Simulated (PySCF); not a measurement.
# F6Ga2 (the fluorine-bridged dimer Ga2(mu-F)2F4, point group D2h; SMILES without the bridging bonds: [F][Ga]([F])[F].[F][Ga]([F])[F]): values from several kinds of calculation

```tsv
quantity	value	level	conditions
dipole moment	0.00 D	B3LYP/def2-TZVP, PySCF	[1]
dipole moment	0.00 D	CAM-B3LYP/def2-TZVP, PySCF	[1]
dipole moment	0.00 D	PBE/def2-TZVP, PySCF	[1]
highest occupied level	-11.58 eV	B3LYP/def2-TZVP, PySCF	[1]
highest occupied level	-13.50 eV	CAM-B3LYP/def2-TZVP, PySCF	[1]
highest occupied level	-9.78 eV	PBE/def2-TZVP, PySCF	[1]
orbital gap	8.55 eV	B3LYP/def2-TZVP, PySCF	[1]
orbital gap	11.79 eV	CAM-B3LYP/def2-TZVP, PySCF	[1]
orbital gap	6.14 eV	PBE/def2-TZVP, PySCF	[1]
```

[1] gas phase, geometry B3LYP-D3(BJ)/def2-SVP.

Each value carries the errors of the level beside it; levels differ from row to row.
